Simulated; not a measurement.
GaGeO3 in space group P4mm (No. 99; Ga on 1b, Ge on 1a, O on 2c, O on 1b) at seven volumes, the unnamed program at the LDA level (PAW), shape and atoms relaxed at each. One row is withheld.

```tsv
V (Å³/atom)	P (GPa)
10.171	15.34
10.506	?
10.842	4.23
11.177	-0.01
11.512	-3.52
11.847	-6.42
12.183	-8.79
```

Problem. Fit the shown pressures and predict the withheld one.

Solution. Third-order Birch–Murnaghan: P = (3/2)B₀(x^(7/2) − x^(5/2))[1 + (3/4)(B′ − 4)(x − 1)] with x = (V₀/V)^(2/3). Least squares on the six rows gives V₀ = 11.177 Å³/atom, B₀ = 127.6 GPa, B′ = 5.15. At V = 10.506, x = 1.0421 and P = 9.27 GPa. The run itself gave 9.30 GPa.

The start of the workflow was typed in or built on a structure type; neither database checked (COD, Materials Project) lists it. Whether it is the stable phase at ambient conditions was not checked. The cell was relaxed with LDA under the symmetry of its start; its stability against distortions is not shown here.

Potentials: the earlier of the program's two PAW sets. The files were generated under PBE; for other functionals the program regenerates the frozen cores, and for LDA and PBEsol the local potential too.
